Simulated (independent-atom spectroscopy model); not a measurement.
# MgH₁₂Cl₂O₆: core-loss edges

Material: MgH₁₂Cl₂O₆, density 1.562 g/cm³ (from a DFT-relaxed cell). Calculated core-loss signals from Born partial cross sections, each subshell integrated from its own tabulated edge; fine structure, white lines and giant resonances are missing. Listed are K, p, d and f edges from 35 to 3200 eV; where a pair is split by more than 0.35 of the window only the lower edge is given, and overlap of windows is ignored.

Input settings:

```yaml
task: "eels"
elements: ["Mg", "H", "Cl", "O"]
counts: [1, 12, 2, 6]
density: 1.562   # g/cm^3
beam_energy: 80   # keV
collection_angle: 20   # mrad
window: 100   # eV
```

Conditions: 80 keV beam, collection semi-angle 20 mrad, window 100 eV.

```
edge (eV)  assignment  relative intensity  cross section (b)
       49     Mg L2,3               100.0             323000
      200     Cl L2,3                35.0              56500
      532         O K                 4.1               2230
     1303        Mg K               0.072                233
```

Task: How do the shares of the listed intensity compare with the atomic fractions?

Result: Mg: 71.9 % of the intensity, 4.8 % of the atoms; Cl: 25.1 % of the intensity, 9.5 % of the atoms; O: 3.0 % of the intensity, 28.6 % of the atoms. Partial cross sections fall steeply with edge energy. No peak is listed for H (not excited, outside the range or under the cut).
